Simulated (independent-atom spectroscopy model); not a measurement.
## X-ray fluorescence of Cs₂NaLuCl₆

Material: Cs₂NaLuCl₆, density 3.549 g/cm³ (from a DFT-relaxed cell). Simulated primary fluorescence of a thick homogeneous sample (Sherman equation, xraylib cascade cross sections); no secondary enhancement or detector response. Only a fixed set of main lines is modelled (Kα, Kβ; from Sc Lℓ, Lη, Lα, Lβ1-4,6,15, Lγ1-3; from Gd Mα and Mβ, which are rough), and Siegbahn partners within 80 eV are merged at their weighted mean. Lines under 1 keV or 0.3 % are left out.

Conditions: 12 keV photons, incidence 45°, take-off 45° from the surface.

| energy (keV) | assignment | relative intensity | depth (μm) |
| --- | --- | --- | --- |
| 1.582 | Lu Mα1,2 | 2.5 | 0.86 |
| 1.633 | Lu Mβ | 0.65 | 0.75 |
| 2.622 | Cl Kα1,2 | 5.0 | 1.6 |
| 2.816 | Cl Kβ1,3 | 0.47 | 1.8 |
| 3.795 | Cs Lℓ | 0.50 | 2.5 |
| 4.285 | Cs Lα1,2 | 17.0 | 3.2 |
| 4.620 | Cs Lβ1 | 11.2 | 3.7 |
| 4.690 | Cs Lβ3,4 | 5.4 | 3.9 |
| 4.935 | Cs Lβ2,15 | 3.4 | 4.3 |
| 5.281 | Cs Lγ1 | 1.7 | 3.5 |
| 5.549 | Cs Lγ2,3 | 1.1 | 3.4 |
| 6.753 | Lu Lℓ | 3.6 | 4.7 |
| 7.650 | Lu Lα1,2 | 100.0 | 5.9 |
| 7.857 | Lu Lη | 1.7 | 6.2 |
| 8.607 | Lu Lβ4 | 9.7 | 7.2 |
| 8.709 | Lu Lβ1 | 74.7 | 7.3 |
| 8.738 | Lu Lβ6 | 1.3 | 7.4 |
| 8.847 | Lu Lβ3 | 13.2 | 7.5 |
| 9.048 | Lu Lβ2,15 | 22.6 | 7.8 |
| 10.144 | Lu Lγ1 | 14.5 | 7.9 |
| 10.490 | Lu Lγ2,3 | 5.9 | 7.7 |

The depth is the 1/e sampling depth of each line in this geometry.

No peak is listed for Na: its lines are not excited, lie outside the range or fall under the cut.
